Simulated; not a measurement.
MgSe (wurtzite), relaxed with PBEsol (plane waves, PAW): a = b = 4.220 Å, c = 6.782 Å, α = β = 90.00°, γ = 120.00°.

```
Item                             Value
-------------------------------  -----
gap (eV)                          2.52
ΔH_f (eV/atom)                   -1.22
B₀ by P(V) fit (GPa)              47.4
electron conductivity mass (mₑ)   0.19
```

**Question.** The same phase is relaxed and computed with r²SCAN in the same code. What are the cell and these values now?

**Answer.** a = b = 4.223 Å, c = 6.815 Å, α = β = 90.00°, γ = 120.00°.

- gap (eV): 3.35
- ΔH_f (eV/atom): -1.47
- B₀ by P(V) fit (GPa): 49.5
- electron conductivity mass (mₑ): 0.22

Standing as an ambient phase not checked: MgSe, wurtzite. All cells were relaxed under the symmetry of their starts (and spin orders); stability against distortions was not tested throughout. Spin–orbit coupling is left out wherever it is not named.

Potentials: the earlier of the program's two PAW sets. The files were generated under PBE; for other functionals the program regenerates the frozen cores, and for LDA and PBEsol the local potential too.

The program is a plane-wave DFT code.

Formation energies count from the lowest solids of the elements computed at the same level, not from gases.
